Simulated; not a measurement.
Property card for two-dimensional Ge3H

Ge$_{3}$H:
```xyz
8
Lattice="3.9979 0.0000 0.0000 -1.9990 3.4623 0.0000 0.0000 0.0000 47.0000" Properties=species:S:1:pos:R:3 pbc="T T F"
Ge     0.0000     0.0000    19.8702
Ge     0.0000     2.3082    20.6520
Ge     0.0000     2.3082    23.0915
Ge     1.9990     1.1541    23.9085
Ge     1.9990     1.1541    26.3480
Ge     0.0000     0.0000    27.1298
H      0.0000     0.0000    18.3299
H      0.0000     0.0000    28.6701
```
The layer is periodic in x and y and isolated along z.

Method: r²SCAN+D4 in a plane-wave PAW code. Lattice and atoms are relaxed at this level; other levels are named.

Structure:

* **In-plane lattice**: a = 3.998 Å
* **Distance between the outermost nuclei**: 10.34 Å

Electronic structure:

* **Band gap**: 0.83 eV (direct)
* **Valence-band maximum**: at Γ
* **Conduction-band minimum**: at Γ
* **Ionisation potential (Kohn–Sham)**: 4.56 eV
* **Electron affinity (Kohn–Sham)**: 3.73 eV
* **Electron effective mass, in the valley at Γ**: 0.078 mₑ
* **Hole effective mass, in the valley at Γ**: band 1: 0.61 mₑ; band 2: 0.054 mₑ
* **Electron effective mass with spin–orbit coupling, in the valley at Γ**: 0.078 mₑ
* **Hole effective mass with spin–orbit coupling, in the valley at Γ**: 0.090 mₑ
* **Gap with spin–orbit coupling**: 0.74 eV
* **HSE06 gap on the r²SCAN+D4 cell**: 1.20 eV
* **HSE06 ionisation potential**: 4.73 eV

Charges:

- Bader charges: Ge 0.00 to +0.32, H -0.31 e

Space group P-3m1 (diamond (111) sheet of 3 bilayers). The layer was typed in or built on a layer type; whether it exists free-standing was not checked. The r²SCAN+D4 relaxation kept the symmetry of its start; whether a distortion lowers the energy is not shown. Scalar-relativistic: spin–orbit coupling is off unless named, which matters more the heavier the elements.

Potentials: the later of the program's two PAW sets.
